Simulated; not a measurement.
# Is this Sc3Al2 stable against decomposition?

Method: DFT PBE, scalar-relativistic, plane waves, PAW. Settings: cutoff 420 eV, Γ-centred meshes spaced at most about 0.3 Å⁻¹, and about 0.25 Å⁻¹ or finer for metals (2π included), Gaussian smearing. No spin polarisation.

The zero of energy is the elements' standard structures at the same level; no fitted shifts are applied.

Temperature and zero-point effects are left out.

The competitors are the elements and 5 reference phases of this chemical system (from databases or known types: Sc2Al, Sc3Al, ScAl, ScAl2, ScAl3), relaxed at the same level; other known phases may be missing.

The candidate was reached from: Sc and Al ordered on hcp sites.

```
Sc Al
1.0
     7.79120   -2.73629    0.00000
     7.79120    2.73629    0.00000
     0.00000    0.00000    4.93677
Sc Al
6 4
Direct
  0.81961 0.18039 0.25000
  0.42215 0.79077 0.25000
  0.20923 0.57785 0.25000
  0.18039 0.81961 0.75000
  0.79077 0.42215 0.75000
  0.57785 0.20923 0.75000
  0.03047 0.37060 0.25000
  0.62940 0.96952 0.25000
  0.37060 0.03047 0.75000
  0.96952 0.62940 0.75000
```

**Question.** Is it stable, and against what?

**Answer.** Not stable. Its formation energy is -0.133 eV/atom. The lowest competing mixture at this composition is this:

| phase | space group | source | share of atoms | ΔE_f (eV/atom) |
| --- | --- | --- | --- | --- |
| ScAl | Pm-3m (No. 221) | Materials Project | 0.4000 | -0.448 |
| Sc2Al | P6_3/mmc (No. 194) | Materials Project | 0.6000 | -0.350 |

The mixture lies at -0.389 eV/atom, and the candidate lies 0.26 eV/atom above it. The candidate matches no cell in the subsets of the Crystallography Open Database and the Materials Project at hand. The margin is far too high for a likely synthesis.
